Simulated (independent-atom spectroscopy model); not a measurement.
# X-ray reflectivity of Al₂O₃ / Si

Simulated: specular X-ray reflectivity by Parratt recursion with Névot-Croce roughness and Henke factors; no beam divergence or background; θ is the grazing angle of incidence, not 2θ. Photon energy 17479.3 eV; layers from the top.

```csv
layer,density (g/cm³),thickness (nm),roughness of its top (nm)
Al₂O₃,3.63,5.01,0.22
Si,2.33,substrate,0.63
```

```tsv
θ (°)	log₁₀ R
0.1	-0.01
0.15	-1.07
0.2	-1.57
0.25	-2.02
0.3	-2.49
0.35	-2.99
0.4	-3.44
0.45	-3.64
0.5	-3.67
0.55	-3.71
0.6	-3.81
0.65	-3.99
0.7	-4.21
0.75	-4.45
0.8	-4.63
0.85	-4.74
0.9	-4.79
0.95	-4.85
1	-4.94
1.05	-5.05
1.1	-5.19
1.15	-5.31
1.2	-5.43
1.25	-5.52
1.3	-5.60
1.35	-5.68
1.4	-5.76
1.45	-5.85
1.5	-5.95
1.55	-6.04
1.6	-6.13
1.65	-6.21
1.7	-6.30
1.75	-6.38
1.8	-6.47
1.85	-6.55
1.9	-6.64
1.95	-6.72
2	-6.80
2.05	-6.89
2.1	-6.97
2.15	-7.05
2.2	-7.14
2.25	-7.22
2.3	-7.31
2.35	-7.39
2.4	-7.47
2.45	-7.56
2.5	-7.64
2.55	-7.73
2.6	-7.81
2.65	-7.90
2.7	-7.99
2.75	-8.07
2.8	-8.16
2.85	-8.25
2.9	-8.33
2.95	-8.42
3	-8.51
3.05	-8.60
```

The reflectivity stays below one half from 0.15° on. Away from its ends the grid shows no minima deeper than 0.02 in log₁₀ R, and log₁₀ R is -8.6 at 3.05°.
